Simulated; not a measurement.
CoF$_{2}$:
```
CELL_PARAMETERS angstrom
      3.34812    -3.34812     0.00000
      3.34812     3.34812     0.00000
      0.00000     0.00000     3.21355
ATOMIC_POSITIONS crystal
  Co 0.00000 0.00000 0.00000
  Co 0.50000 0.50000 0.50000
  F  0.30319 0.69681 0.00000
  F  0.80319 0.80319 0.50000
  F  0.69681 0.30319 0.00000
  F  0.19681 0.19681 0.50000
```
Starting moments (μB, in the order of the atoms Co Co F F F F): 2.7 -2.7 0.0 0.0 0.0 0.0.

Relaxed with PBE. Special points in fractions of this cell's reciprocal vectors: Γ (0.000, 0.000, 0.000); Y (-0.500, 0.500, 0.000); C0 (-0.500, 0.500, 0.000); Σ0 (0.500, 0.500, 0.000); Z (0.000, 0.000, 0.500); A0 (0.500, 0.500, 0.500); E0 (-0.500, 0.500, 0.500); T (-0.500, 0.500, 0.500); S (0.000, 0.500, 0.000); R (0.000, 0.500, 0.500).

Question: List the band energies nearest the valence-band maximum at these points for the unnamed program at the PBE level (PAW).

Answer: In eV from the valence-band maximum; about four levels below and three above (degenerate sets whole), none deeper than 8.9 eV; points with the same levels are listed once.

```json
[
 {"k": "Γ ↑", "below": "-1.69 -1.31 -0.48 0.00", "above": "0.84 2.04 2.17"},
 {"k": "Y ↑", "below": "-1.70 -1.31 -0.35 0.00", "above": "0.82 1.49 2.17"},
 {"k": "Z ↑", "below": "-1.37 -1.34 -0.09 -0.03", "above": "0.64 1.61 1.75"},
 {"k": "A0 ↑", "below": "-1.50 -1.19 -0.12 -0.10", "above": "0.56 1.72 1.79"},
 {"k": "S ↑", "below": "-1.23 -1.09 -0.46 -0.18", "above": "0.79 1.86 2.12"},
 {"k": "R ↑", "below": "-1.53 -1.20 -0.06 -0.05", "above": "0.61 1.79 1.96"}
]
```

Space group P4_2/mnm (rutile). The workflow started from an entry of the Crystallography Open Database (COD). Whether it is the stable phase at ambient conditions was not checked. The PBE relaxation kept the symmetry of its start, as lowered by the spin order; its stability against distortions is not shown here. Magnetic state: antiferromagnetic, chosen from 5 collinear starts compared on coarse meshes (ties went to the first, and starts can fall back to one state), not a proven ground state. No Hubbard U is applied. Point labels and valley counts follow the cell and symmetry of the run, lower than the named group.

Potentials: the later of the program's two PAW sets.
